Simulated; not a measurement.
MgS:
```yaml
crystal:
  lattice:
    - [4.02822, 0.00000, 0.00000]
    - [-2.01411, 3.48854, 0.00000]
    - [0.00000, 0.00000, 6.45613]
  atoms:
    - { symbol: Mg, position: [0.66667, 0.33333, 0.49719] }
    - { symbol: Mg, position: [0.33333, 0.66667, 0.99719] }
    - { symbol: S, position: [0.33333, 0.66667, 0.37780] }
    - { symbol: S, position: [0.66667, 0.33333, 0.87780] }
```

This is the r²SCAN-relaxed structure.

Task: All from r²SCAN in a plane-wave PAW code, unless another level is named. Give the Bader charges.

Result: Mg +1.68, S -1.68 e.

Space group P6_3mc (wurtzite). The first step of the workflow began from a Materials Project structure, measured or hypothetical; the Crystallography Open Database copy checked does not list it. COD files the formula under space group No. 225, so this cell is another polymorph or a model. Its standing as an ambient phase is unchecked. The cell was relaxed with r²SCAN under the symmetry of its start; its stability against distortions is not shown here.

Potentials: the later of the program's two PAW sets.
